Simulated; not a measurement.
SnO:
```xyz
4
Lattice="3.7895 0.0000 0.0000 0.0000 3.8104 0.0000 0.0000 0.0000 5.0221" Properties=species:S:1:pos:R:3 pbc="T T T"
Sn     0.0000     0.0000     1.3651
Sn     1.8948     1.9052     3.6571
O      0.0000     1.9052     2.5061
O      1.8948     0.0000     2.5160
```

Relaxed with HSE06.

Question: Give the Bader charges and basin volumes of the independent atoms, HSE06 (plane waves, PAW).

Answer: 

| atom | Bader charge (e) | Bader volume (Å³) |
|---|---|---|
| Sn1 | +1.35 | 22.9 |
| O3 | -1.35 | 13.3 |

Space group Pmmn. The cell lies within 0.08 Å of space group P4/nmm, so the lower symmetry may be a remainder of the relaxation. The HSE06 relaxation kept the symmetry of its start. Spin–orbit coupling is left out wherever it is not named.

Potentials: the later of the program's two PAW sets.
